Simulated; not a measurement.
Monolayer YB (hexagonal MBene M2B2-type, P6/mmm in the vacuum cell, 4 atoms) is relaxed with the unnamed program at the r²SCAN+D4 level (PAW). What in-plane lattice and thickness result?

a = 3.293 Å; 3.77 Å between the outermost nuclei.

Electronic character: metallic. Work function: 3.78 eV. Gap with spin–orbit coupling: none. Bader charges: B -0.92, Y +0.92 e.

The layer was typed in or built on a layer type; whether it exists free-standing was not checked. The cell was relaxed with r²SCAN+D4 under the symmetry of its start; its stability against distortions is not shown here. No spin polarisation was allowed. Scalar-relativistic: spin–orbit coupling is off unless named, which matters more the heavier the elements.

Potentials: the later of the program's two PAW sets.
